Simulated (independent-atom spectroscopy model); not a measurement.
Electron backscattering and penetration of PrBPt₄

Material: PrBPt₄, density 15.528 g/cm³ (from a DFT-relaxed cell). Monte Carlo simulation with 6000 electron tracks, free-atom Dirac elastic cross sections and the Joy-Luo stopping power; no straggling, secondaries or channelling.

Beam tilt 45° from the normal.

```
beam (keV)  backscatter coefficient  mean exit energy / beam energy  depth holding 99 % of tracks (nm)  median deposition depth (nm)  radius holding 90 % of exits (nm)
         3                     0.52                            0.75                                 41                           9.7                                 21
        10                     0.55                            0.79                                210                            56                                110
        25                     0.57                            0.81                                870                           230                                470
```

Run: 0.98 s of CPU time on 1 thread of Intel(R) Xeon(R) Processor @ 2.60GHz (shared host), peak memory 0.87 GiB.
